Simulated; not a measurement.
A run. Input:

Input:
```yaml
crystal:
  lattice:
    - [6.4287008417, 0.0, 0.0]
    - [0.0, 14.6385106683, 0.0]
    - [-0.0043434185, 0.0, 8.457621796]
  atoms:
    - { symbol: Y, position: [0.5, 0.6630277136, 0.5] }
    - { symbol: Y, position: [0.5, 0.3369722864, 0.5] }
    - { symbol: Y, position: [0.5, 0.1709936307, 0.0] }
    - { symbol: Y, position: [0.5, 0.8290063693, 0.0] }
    - { symbol: Y, position: [0.0, 0.8378049008, 0.0] }
    - { symbol: Y, position: [0.0, 0.1621950992, 0.0] }
    - { symbol: Y, position: [0.0, 0.3288288289, 0.5] }
    - { symbol: Y, position: [0.0, 0.6711711711, 0.5] }
    - { symbol: Y, position: [0.2457030305, 0.5, 0.2439130691] }
    - { symbol: Y, position: [0.7542969695, 0.5, 0.7560869309] }
    - { symbol: Y, position: [0.2745427453, 0.0, 0.7349518053] }
    - { symbol: Y, position: [0.7254572547, 0.0, 0.2650481947] }
    - { symbol: Y, position: [0.2474377678, 0.621493829, 0.8786934291] }
    - { symbol: Y, position: [0.7525622322, 0.378506171, 0.1213065709] }
    - { symbol: Y, position: [0.7525622322, 0.621493829, 0.1213065709] }
    - { symbol: Y, position: [0.2474377678, 0.378506171, 0.8786934291] }
    - { symbol: Y, position: [0.2728401651, 0.117509204, 0.382167139] }
    - { symbol: Y, position: [0.7271598349, 0.882490796, 0.617832861] }
    - { symbol: Y, position: [0.7271598349, 0.117509204, 0.617832861] }
    - { symbol: Y, position: [0.2728401651, 0.882490796, 0.382167139] }
    - { symbol: Si, position: [0.2629511205, 0.0, 0.100644077] }
    - { symbol: Si, position: [0.7370488795, 0.0, 0.899355923] }
    - { symbol: Si, position: [0.2419821783, 0.5, 0.6052629226] }
    - { symbol: Si, position: [0.7580178217, 0.5, 0.3947370774] }
    - { symbol: Si, position: [0.2565260576, 0.8003226967, 0.6993123646] }
    - { symbol: Si, position: [0.7434739424, 0.1996773033, 0.3006876354] }
    - { symbol: Si, position: [0.7434739424, 0.8003226967, 0.3006876354] }
    - { symbol: Si, position: [0.2565260576, 0.1996773033, 0.6993123646] }
    - { symbol: Si, position: [0.246195197, 0.3031330037, 0.1971452801] }
    - { symbol: Si, position: [0.753804803, 0.6968669963, 0.8028547199] }
    - { symbol: Si, position: [0.753804803, 0.3031330037, 0.8028547199] }
    - { symbol: Si, position: [0.246195197, 0.6968669963, 0.1971452801] }
    - { symbol: C, position: [0.5, 0.0, 0.5] }
kpoints:
  mp_grid: { grid: [7, 3, 5] }
hamiltonian:
  xc: r2scan
  pseudopotentials: { kind: paw }
scf:
  occupations: { method: gaussian, width: 0.05 }
relax:
  f_tol: 0.01
  max_steps: 60
  cell: { stress_tol: 0.008 }
output: { eigenvalues: true }
```

Output (shortened):

```
Pseudopotential: Y, paw, valence charge 11
Pseudopotential: Si, paw, valence charge 4
Pseudopotential: C, paw, valence charge 4
Functional definition: r2SCAN
Crystal: 33 atoms, lattice volume = 795.918 Å³
Basis set: ecut = 500 eV, 20241 PW (Γ), exchange–correlation on 192×432×256 points (64 copies of the dense FFT grid, shifted against one another)
Bands: 169, of which v1, the nominal top of the filled ones, is band 136 counted from 1 (135 counted from 0)
Symmetry: 4 space group operations
Space group: P2/m (ITA 10), of the structure as read, at distance tolerance 9.3e-5 Å
k-points: 36 of 105
SCF 1 converged in 9 iterations: F = -85141.380561 eV  dr2 = 2.28e-8
relax step   1: F+E_penalty+E_count = -85141.38056078 eV  Δ(F+E_penalty+E_count) = +0.000e0 eV  max|allowed force component| = 1.387e-2 eV/Å  Δτ_max = 0.0000 Å  P = -0.009 GPa  Ω = 795.918 Å³  (9 SCF iters, dr2 threshold 1.00e-7 eV, accepted)
Crystal: 33 atoms, lattice volume = 795.743 Å³
Basis set: ecut = 500 eV, 20221 PW (Γ), exchange–correlation on 192×432×256 points (64 copies of the dense FFT grid, shifted against one another)
SCF 2 converged in 8 iterations: F = -85141.380194 eV  dr2 = 9.07e-10
relax step   2: F+E_penalty+E_count = -85141.38019369 eV  Δ(F+E_penalty+E_count) = +3.671e-4 eV  max|allowed force component| = 2.861e-2 eV/Å  Δτ_max = 0.0087 Å  P = +0.010 GPa  Ω = 795.743 Å³  energy of the carried Pulay correction = +3.100e-5 eV  (8 SCF …
Crystal: 33 atoms, lattice volume = 795.780 Å³
Basis set: ecut = 500 eV, 20237 PW (Γ), exchange–correlation on 192×432×256 points (64 copies of the dense FFT grid, shifted against one another)
SCF 3 converged in 10 iterations: F = -85141.380942 eV  dr2 = 1.68e-12
relax step   3: F+E_penalty+E_count = -85141.38094224 eV  Δ(F+E_penalty+E_count) = -3.815e-4 eV  max|allowed force component| = 5.249e-3 eV/Å  Δτ_max = 0.0030 Å  P = +0.002 GPa  Ω = 795.780 Å³  energy of the carried Pulay correction = +2.441e-5 eV  (10 SCF iters, accepted)
Crystal: 33 atoms, lattice volume = 795.780 Å³
SCF 4 converged in 5 iterations: F = -85141.380919 eV  dr2 = 2.91e-12
relax step   4: F+E_penalty+E_count = -85141.38091892 eV  Δ(F+E_penalty+E_count) = +2.332e-5 eV  max|allowed force component| = 5.249e-3 eV/Å  Δτ_max = 0.0000 Å  P = +0.002 GPa  Ω = 795.780 Å³  stress off target by 7.85e-3 GPa  SCF on the basis re-selected at …
SCF converged after 5 iterations
Stability not checked: this state was not tested for a lower state beside it, because too few of the mixer's solves of this state at the end of the SCF gave a …
Free energy (F): -85141.380919 eV
Harris-Foulkes:  -85141.380919 eV  (|F-HF|=2.91e-11)
Internal energy: -85141.359034 eV  (E = F + TS)
E sigma→0 (E₀):  -85141.369977 eV
Entropy (-TS):   -0.021885 eV (-0.663 meV/atom)
Fermi energy:    9.979416 eV
--- Per-component energies (eV) ---
  E_band       = -2220.632109
  E_kinetic    = 6668.100788
  E_local      = -12444.166348  (includes V_loc(G=0)·N_el)
  E_nonlocal   = 1313.398513
  E_hartree    = 4056.058272
  E_xc         = -4035.374975
  E_vxc        = -5111.477858  (∫ρ·V_xc dr)
  E_paw        = -63165.306578  (= ΣΔE_a)
  E_vpaw       = -1024.780156  (= ΣTr[D̂ρ^β])
  E_aug_tail   = 0.000122  (compensation charges beyond the density's cutoff)
  E_vtau       = 266.176224  (kinetic-family band-sum trace: ∫τ·v_τ [+ j·A + Jᵃ·Aᵃ] dr)
  E_ewald      = -17530.047790
  E_core_change = -4.021039  (= ΣΔE_core)
  E_smearing   = -0.021885  (= −TS)
  E_closure    = 0.000000  (closes the sum)
  Σ components = -85141.380919   (vs F -85141.380919, Δ=0.00e0)
--- Forces (eV/Å), atoms counted from 1 ---
  atom   1  Y      0.00000000    -0.00365664     0.00000000
  atom   2  Y      0.00000000     0.00365664     0.00000000
  atom   3  Y      0.00000000    -0.00142278     0.00000000
  atom   4  Y      0.00000000     0.00142278     0.00000000
  atom   5  Y      0.00000000    -0.00511143     0.00000000
  atom   6  Y      0.00000000     0.00511143     0.00000000
  atom   7  Y      0.00000000    -0.00271504     0.00000000
  atom   8  Y      0.00000000     0.00271504     0.00000000
  atom   9  Y     -0.00516022     0.00000000     0.00146930
  atom  10  Y      0.00516022     0.00000000    -0.00146930
  atom  11  Y     -0.00285337     0.00000000    -0.00221604
  atom  12  Y      0.00285337     0.00000000     0.00221604
  atom  13  Y      0.00111405     0.00149924     0.00027026
  atom  14  Y     -0.00111405    -0.00149924    -0.00027026
  atom  15  Y     -0.00111405     0.00149924    -0.00027026
  atom  16  Y      0.00111405    -0.00149924     0.00027026
  atom  17  Y      0.00042421    -0.00079297     0.00078636
  atom  18  Y     -0.00042421     0.00079297    -0.00078636
  atom  19  Y     -0.00042421    -0.00079297    -0.00078636
  atom  20  Y      0.00042421     0.00079297     0.00078636
  atom  21  Si    -0.00226659     0.00000000     0.00015156
  atom  22  Si     0.00226659     0.00000000    -0.00015156
  atom  23  Si    -0.00524890     0.00000000     0.00144962
  atom  24  Si     0.00524890     0.00000000    -0.00144962
  atom  25  Si     0.00270773     0.00110494    -0.00027451
  atom  26  Si    -0.00270773    -0.00110494     0.00027451
  atom  27  Si    -0.00270773     0.00110494     0.00027451
  atom  28  Si     0.00270773    -0.00110494    -0.00027451
  atom  29  Si     0.00215084     0.00071701    -0.00004950
  atom  30  Si    -0.00215084    -0.00071701     0.00004950
  atom  31  Si    -0.00215084     0.00071701     0.00004950
  atom  32  Si     0.00215084    -0.00071701    -0.00004950
  atom  33  C      0.00000000     0.00000000     0.00000000
  max |Σ_I F_I| component: 1.73e-18 eV/Å
--- Stress (GPa, compression-positive) ---
        0.000720       0.000000       0.002390
        0.000000      -0.001788       0.000000
        0.002390       0.000000       0.007045
  P = ⅓ Tr σ = 0.0020 GPa (0.020 kbar)
--- Band table (eV; the first three rows and the last of 36) ---
  k-point 0: bands = ["-34.2498", "-34.2492", "-34.1732", "-34.1613", "-34.1407", "-34.1379", "-34.1285", "-34.1240", "-34.1221", "-34.1162", "-34.0743", "-34.0741", "-33.9866", "-33.9857", "-33.9063", "-33.8814", "-33.8782", "-33.8623", "-33.8360", …
  k-point 1: bands = ["-34.2498", "-34.2492", "-34.1716", "-34.1611", "-34.1464", "-34.1356", "-34.1266", "-34.1250", "-34.1222", "-34.1154", "-34.0742", "-34.0741", "-33.9865", "-33.9857", "-33.9067", "-33.8813", "-33.8784", "-33.8622", "-33.8358", …
  k-point 2: bands = ["-34.2498", "-34.2492", "-34.1681", "-34.1607", "-34.1532", "-34.1348", "-34.1263", "-34.1240", "-34.1223", "-34.1144", "-34.0742", "-34.0741", "-33.9863", "-33.9857", "-33.9073", "-33.8810", "-33.8787", "-33.8619", "-33.8355", …
  k-point 35: bands = ["-34.2434", "-34.2430", "-34.1523", "-34.1447", "-34.1335", "-34.1321", "-34.1276", "-34.1228", "-34.1199", "-34.1177", "-34.1025", "-34.1009", "-33.9931", "-33.9922", "-33.9027", "-33.8839", "-33.8762", "-33.8643", "-33.8354", …
--- Relaxed structure (3 steps of the walk, 2 accepted, 1 SCFs on fresh bases) ---
  F+E_penalty+E_count = -85141.38091892 eV   max|allowed force component| = 5.249e-3 eV/Å   (the final SCF, on the basis selected at the relaxed cell)
  cell:  # Å, volume = 795.7802 Å³
    - [6.425844202817147, 0.0, 0.0002659797703263842]
    - [0.0, 14.642178960257413, 0.0]
    - [-0.0039915645349956255, 0.0, 8.457796342807544]
  atoms:
    - { symbol: Y, position: [0.49999999999999994, 0.6628913582859136, 0.5000000000000002] }
    - { symbol: Y, position: [0.49999999999999994, 0.3371086417140865, 0.5000000000000002] }
    - { symbol: Y, position: [0.5, 0.17081085152720107, 0.0] }
    - { symbol: Y, position: [0.5, 0.829189148472799, 0.0] }
    - { symbol: Y, position: [0.0, 0.837713444285416, 0.0] }
    - { symbol: Y, position: [0.0, 0.16228655571458414, 0.0] }
    - { symbol: Y, position: [0.0, 0.3287353690058683, 0.5] }
    - { symbol: Y, position: [0.0, 0.6712646309941318, 0.5] }
    - { symbol: Y, position: [0.24564328713195321, 0.5, 0.2437077047896432] }
    - { symbol: Y, position: [0.754356712868047, 0.5, 0.7562922952103568] }
    - { symbol: Y, position: [0.27470169872628564, 0.0, 0.7351243220591074] }
    - { symbol: Y, position: [0.7252983012737143, 0.0, 0.2648756779408928] }
    - { symbol: Y, position: [0.24756656210788872, 0.621448993432228, 0.8786085969250501] }
    - { symbol: Y, position: [0.7524334378921114, 0.3785510065677719, 0.12139140307495004] }
    - { symbol: Y, position: [0.7524334378921114, 0.621448993432228, 0.12139140307495004] }
    - { symbol: Y, position: [0.24756656210788872, 0.3785510065677719, 0.8786085969250501] }
    - { symbol: Y, position: [0.2732250880362966, 0.11760889552215968, 0.3820673074990153] }
    - { symbol: Y, position: [0.7267749119637036, 0.8823911044778402, 0.6179326925009847] }
    - { symbol: Y, position: [0.7267749119637036, 0.11760889552215968, 0.6179326925009847] }
    - { symbol: Y, position: [0.2732250880362966, 0.8823911044778402, 0.3820673074990153] }
    - { symbol: Si, position: [0.2627611605224388, 0.0, 0.10092213076970882] }
    - { symbol: Si, position: [0.7372388394775614, 0.0, 0.8990778692302912] }
    - { symbol: Si, position: [0.24159002866202392, 0.5, 0.6052485704421808] }
    - { symbol: Si, position: [0.7584099713379762, 0.5, 0.3947514295578192] }
    - { symbol: Si, position: [0.2568010437537399, 0.8003896345769789, 0.699252957947779] }
    - { symbol: Si, position: [0.7431989562462602, 0.19961036542302107, 0.3007470420522212] }
    - { symbol: Si, position: [0.7431989562462602, 0.8003896345769789, 0.3007470420522212] }
    - { symbol: Si, position: [0.2568010437537399, 0.19961036542302107, 0.699252957947779] }
    - { symbol: Si, position: [0.24623022905447095, 0.30320862206358984, 0.19707179680101886] }
    - { symbol: Si, position: [0.7537697709455291, 0.6967913779364103, 0.8029282031989812] }
    - { symbol: Si, position: [0.7537697709455291, 0.30320862206358984, 0.8029282031989812] }
    - { symbol: Si, position: [0.24623022905447095, 0.6967913779364103, 0.19707179680101886] }
    - { symbol: C, position: [0.49999999999999994, 0.0, 0.5000000000000002] }
```

Cost: about 29 core-minutes (a rough figure) on shared cores.

The first step of the workflow began from a Materials Project structure, measured or hypothetical; the Crystallography Open Database copy checked does not list it. Whether it is the stable phase at ambient conditions was not checked. The r²SCAN relaxation kept the symmetry of its start; whether a distortion lowers the energy is not shown. The run is not spin-polarised. Scalar-relativistic: spin–orbit coupling is off unless named, which matters more the heavier the elements.

Potentials: the later of the program's two PAW sets.

The program is a plane-wave DFT code.
